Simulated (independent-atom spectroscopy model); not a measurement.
Simulated: angle-resolved photoelectron peak ratio of a uniform film on a substrate, with effective attenuation lengths from TPP-2M inelastic mean free paths (nominal band gaps) corrected for elastic scattering by the single-scattering albedo, Dirac-Hartree-Slater cross sections, magic-angle geometry in the dipole approximation. Angles are from the surface normal. Film B₄C (2.52 g/cm³) on Si (2.33 g/cm³), photon energy 1486.7 eV, peaks B 1s (film) and Si 2s (substrate).

Attenuation lengths: 2.92 nm for the film peak in the film, 2.99 nm for the substrate peak in the film and 2.75 nm in the substrate.

Task: The model is R = R∞·[1 − exp(−d/(L_f cos θ))]/exp(−d/(L_s cos θ)), with L_f and L_s the lengths of the film and substrate peaks in the film, and R∞ = 1.179 the ratio of the two bulk signals. How thick is the film?

| emission angle (°) | film/substrate ratio |
| --- | --- |
| 0 | 0.654 |
| 10 | 0.666 |
| 20 | 0.706 |
| 30 | 0.782 |
| 40 | 0.916 |
| 45 | 1.02 |
| 50 | 1.16 |
| 55 | 1.36 |

Result: d = 1.3 nm. At normal emission 1 − exp(−d/L_f) = 0.359 and exp(−d/L_s) = 0.648, which gives R ≈ 0.654.
